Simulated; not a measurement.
Input and command of a calculation (plane waves; scalar-relativistic PAW potentials unless the input names others):

```yaml
crystal:
  lattice:
    - [0.0617392334, 4.6539794454, 3.0397318851]
    - [-0.0617392334, -4.6539794454, 3.0397318851]
    - [4.6539794454, 0.0617392334, -3.0397318851]
  atoms:
    - { symbol: Pb, position: [0.0, 1.0, 0.0] }
    - { symbol: Ge, position: [0.5, 0.5, 0.0] }
    - { symbol: Ge, position: [0.7470882959, 0.2470882959, 0.5] }
    - { symbol: Ge, position: [0.2529117041, 0.7529117041, 0.5] }
    - { symbol: O, position: [0.3212332335, 0.0, 0.3212332335] }
    - { symbol: O, position: [0.8152644436, 0.5, 0.3152644436] }
    - { symbol: O, position: [0.7242694292, 0.925459857, 0.2011904277] }
    - { symbol: O, position: [0.2757305708, 0.4769209985, 0.2011904277] }
    - { symbol: O, position: [0.6787667665, 0.0, 0.6787667665] }
    - { symbol: O, position: [0.1847355564, 0.5, 0.6847355564] }
    - { symbol: O, position: [0.7242694292, 0.5230790015, 0.7988095723] }
    - { symbol: O, position: [0.2757305708, 0.074540143, 0.7988095723] }
basis:
  ecutwfc: 420
  ecutrho_ratio: 2
kpoints:
  mp_grid: { grid: [8, 8, 8] }
hamiltonian:
  xc: pbe
scf:
  occupations: { method: gaussian, width: 0.1 }
  max_iter: 50
output:
  forces: true
  eigenvalues: true
  stress: true
```

```bash
dft run input.yaml --threads 2 --pin off --max-ram 5120MiB --backend cpu --events-out ev --progress --plain --runs-dir out
```

Abridged log:
```
Pseudopotentials: kind: paw
Pseudopotential: Pb, paw, valence charge 14, recommended cutoff 420 eV (normal)
Pseudopotential: Ge, paw, valence charge 14, recommended cutoff 420 eV (normal)
Pseudopotential: O, paw, valence charge 6, recommended cutoff 420 eV (normal)
Functional definition: PBE
Crystal: 12 atoms, lattice volume = 131.655 Å³
Basis set: ecut = 420 eV, 2567 PW (Γ), exchange–correlation on 64×64×64 points (8 copies of the dense FFT grid, shifted against one another)
Bands: 64, of which v1, the nominal top of the filled ones, is band 52 counted from 1 (51 counted from 0)
Symmetry: 8 space group operations
Space group: Immm (ITA 71), of the structure as read, at distance tolerance 5.1e-5 Å
k-points: 95 of 512
Initial density: superposition of atomic densities (neutral atoms: chi_scale 0, normalization atom), corrected by the library's trained network
Initial wavefunctions: pseudopotential atomic-orbital guess
Functional: x = pbe(κ = 0.804, μ = 0.21951497), c = pbe(β = 0.06672455)
SCF iter   1: F=—  HF=-29326.845738 eV  |F-HF|=—  |Δ(HF+E_count)|=         —  Δρ=1.92e-3  dr2=2.93e-3  ethr=1.77e-3  ⟨swp⟩=6.0  Hψ=24819  notcnv=0  defer=95
SCF iter   2: F=—  HF=-29326.841968 eV  |F-HF|=—  |Δ(HF+E_count)|=   3.77e-3  Δρ=1.06e-3  dr2=8.26e-4  ethr=2.82e-6  ⟨swp⟩=3.0  Hψ=13073  notcnv=0  defer=185
SCF iter   3: F=—  HF=-29326.842331 eV  |F-HF|=—  |Δ(HF+E_count)|=   3.63e-4  Δρ=5.54e-4  dr2=3.61e-4  ethr=7.94e-7  ⟨swp⟩=2.0  Hψ=10367  notcnv=0  defer=27
automatic band count: iteration 3 solves 61 bands in place of 64: the levels show a gap, and the empty bands left out lie too high to hold charge; the band table lists the bands solved (type scf.n_extra_bands for more)
SCF iter   4: F=—  HF=-29326.842303 eV  |F-HF|=—  |Δ(HF+E_count)|=   2.80e-5  Δρ=1.13e-4  dr2=1.19e-5  ethr=3.47e-7  ⟨swp⟩=2.1  Hψ=8603  notcnv=0  defer=27
SCF iter   5: F=—  HF=-29326.842207 eV  |F-HF|=—  |Δ(HF+E_count)|=   9.59e-5  Δρ=8.28e-5  dr2=7.23e-6  ethr=1.15e-8  ⟨swp⟩=2.9  Hψ=10934  notcnv=0  defer=27
SCF iter   6: F=—  HF=-29326.842204 eV  |F-HF|=—  |Δ(HF+E_count)|=   3.06e-6  Δρ=2.56e-5  dr2=5.34e-7  ethr=6.96e-9  ⟨swp⟩=2.0  Hψ=10367  notcnv=0  defer=27
SCF iter   7: F=—  HF=-29326.842205 eV  |F-HF|=—  |Δ(HF+E_count)|=   5.85e-7  Δρ=2.06e-5  dr2=4.09e-7  ethr=9.62e-11  ⟨swp⟩=12.6  Hψ=28874  notcnv=0
SCF iter   8: F=-29326.842205 eV  HF=-29326.842205 eV  |F-HF|=7.40e-9  |Δ(HF+E_count)|=   7.31e-8  Δρ=2.88e-6  dr2=7.14e-9  ethr=9.62e-11  ⟨swp⟩=4.0  Hψ=24018  notcnv=0
SCF 1 converged in 8 iterations: F = -29326.842205 eV  dr2 = 7.14e-9
SCF converged after 8 iterations
Free energy (F): -29326.842205 eV
Harris-Foulkes:  -29326.842205 eV  (|F-HF|=7.40e-9)
Internal energy: -29326.842010 eV  (E = F + TS)
E sigma→0 (E₀):  -29326.842107 eV
Entropy (-TS):   -0.000195 eV (-0.016 meV/atom)
Fermi energy:    9.058120 eV
--- Forces (eV/Å), atoms counted from 1 ---
  atom   1  Pb     0.00000000     0.00000000     0.00000000
  atom   2  Ge     0.00000000     0.00000000     0.00000000
  atom   3  Ge     0.00000000     0.00000000     0.00046552
  atom   4  Ge     0.00000000     0.00000000    -0.00046552
  atom   5  O     -0.00206564    -0.00206564     0.00000000
  atom   6  O     -0.00735459    -0.00735459     0.00000000
  atom   7  O      0.00252898    -0.00252898    -0.00659436
  atom   8  O      0.00252898    -0.00252898     0.00659436
  atom   9  O      0.00206564     0.00206564     0.00000000
  atom  10  O      0.00735459     0.00735459     0.00000000
  atom  11  O     -0.00252898     0.00252898    -0.00659436
  atom  12  O     -0.00252898     0.00252898     0.00659436
--- Stress (GPa, compression-positive) ---
        1.478332       0.097378       0.000000
        0.097378       1.478332       0.000000
        0.000000       0.000000       1.309332
  P = ⅓ Tr σ = 1.4220 GPa (14.220 kbar)
```

Problem. What should be changed?

Solution. The fault is a density cutoff too low for products of the waves, which reach up to 4 times the waves' cutoff (basis.ecutrho_ratio: not typed → 2, the first being the value of the sound run). Setting it back cures it. The log, from which this was withheld above, says: «Warning: basis.ecutrho_ratio = 2 (ecutrho = 840 eV) is below the records' recommended 1680 eV» «settings of this run that can trade accuracy for cost: basis.ecutrho_ratio < 4. Do not mix this run's numbers with those of runs without the same settings; the input reference describes each key» The run converged all the same, with an energy at zero smearing 11.81 meV/atom below the reference's, pressure 1.42 GPa, largest force 0.010 eV/Å, gap on the mesh 0.16 eV, so convergence alone doesn't show that an input is right. A reference run on usual settings, whose relaxation ended at this geometry, converged, and the end of its own relaxation has pressure 0.03 GPa, largest force 0.007 eV/Å, gap on the mesh 0.16 eV.

The run took 53 s on 2 threads of Arm Neoverse V1, with other jobs on the host, peak memory 0.88 GiB.